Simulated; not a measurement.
**SiBiS: competing structures**

These are results of DFT PBE, scalar-relativistic, plane waves, PAW, not measurements. All cells share a 420 eV cutoff and Γ-centred k meshes spaced at most about 0.3 Å⁻¹ (about 0.25 or finer for metals, 2π included). No spin polarisation.

Energies over the elements count from the elements' standard structures at the same level, with no fitted energy shifts.

Temperature and zero-point effects are left out. Only the structures computed here compete, so a lower one can exist. The k mesh leaves some 4 meV/atom of noise in the energy of each metallic cell. No dispersion correction is applied, so the spacing and binding between layers, chains or molecules are poorly described (P4mm), and this can change margins and order among such cells. These runs have no spin–orbit coupling, which can matter for Bi. In P4mm, P4/mmm at 22.6 Å³/atom, P4/mmm at 24.1 Å³/atom an odd number of electrons in the primitive cell allows no gap without spin; a larger cell or a magnetic state could open one. The reference form of S is held partly by dispersion forces, which this level lacks.

Invented guesses were relaxed alike, and ends that match in structure were merged. ΔE counts from the first row. Coordination counts S atoms around Bi and Si (those within 1.25 times the shortest such distance or 1.15 times the sum of covalent radii; a plus sign parts nearer from farther groups; the shortest distance is added where it is long for a bond). The ends were matched against large subsets of the Crystallography Open Database and the Materials Project, so a missing match doesn't prove that a structure is unreported.

```tsv
#	reached from	type and space group	atoms	Å³/atom	coordination	ΔE (meV/atom)	gap on mesh (eV)	in databases
1	a relaxed cell, shaken at random and relaxed again	P4mm (No. 99)	3	25.2	Si 4, Bi 8 from 4.1 Å	0	0.00	no match
2	random cell	P4/mmm (No. 123)	3	22.6	Si 4, Bi 8 from 3.8 Å	98	0.00	no match
3	GdAlGe type (Cmcm)	Cmcm (No. 63)	6	22.0	Si 4 from 2.6 Å, Bi 3+2 from 3.1 Å	318	0.00	no match
4	random cell	P4/mmm (No. 123)	3	24.1	Si 4, Bi 2	360	0.00	no match
5	CaAsAu type (P6_3/mmc)	P6_3/mmc (No. 194)	6	22.6	Si 6 from 3.4 Å, Bi 2+3	470	0.00	no match
6	random cell	P6_3/mmc (No. 194)	6	21.4	Si 6 from 3.2 Å, Bi 6 from 3.2 Å	576	0.00	no match
7	BaZnSn type (P6_3/mmc)	P6_3/mmc (No. 194)	6	22.5	Si 6 from 3.2 Å, Bi 6 from 3.2 Å	579	0.00	no match
```

The lowest: Space group P4mm (No. 99), tetragonal, a = 3.261 Å, c = 7.113 Å. Si is surrounded by 4 S at 2.41 Å and 1 Bi at 2.72 Å; around Bi lie 1 Si at 2.72 Å and 4 Bi at 3.26 Å; S is surrounded by 4 Si at 2.41 Å. Its energy over the elements is −0.02 eV/atom. The formation energy is too near zero to say whether this cell lies below the elements. An observed structure of this formula, if there is one, may be missing.

```xyz
3
Lattice="3.2611 0.0000 0.0000 0.0000 3.2611 0.0000 0.0000 0.0000 7.1129" Properties=species:S:1:pos:R:3 pbc="T T T"
Si    0.0000    0.0000    6.5979
Bi    0.0000    0.0000    3.8752
S     1.6305    1.6305    0.1962
```

The second: Space group P4/mmm (No. 123), tetragonal, a = 3.397 Å, c = 5.883 Å. Around Si lie 4 S at 2.40 Å and 2 Bi at 2.94 Å; around Bi lie 2 Si at 2.94 Å, 4 Bi at 3.40 Å and 8 S at 3.80 Å; S is surrounded by 4 Si at 2.40 Å, 4 S at 3.40 Å and 8 Bi at 3.80 Å. The shortest distance is 2.41 Å (Si–S) in the first and 2.40 Å (Si–S) in the second. Shaken at random and relaxed again, row 2 falls into row 1, 98 meV/atom lower, so it is a saddle point or a shallow minimum. Cells without such a test can be saddle points.

```yaml
crystal:
  lattice:
    - [3.39698, 0.00000, 0.00000]
    - [0.00000, 3.39698, 0.00000]
    - [0.00000, 0.00000, 5.88303]
  atoms:
    - { symbol: Si, position: [0.00000, 0.00000, 0.00000] }
    - { symbol: Bi, position: [0.00000, 0.00000, 0.50000] }
    - { symbol: S, position: [0.50000, 0.50000, 0.00000] }
```

Some types were kept out of the candidates beforehand, so the set may lack a known form.
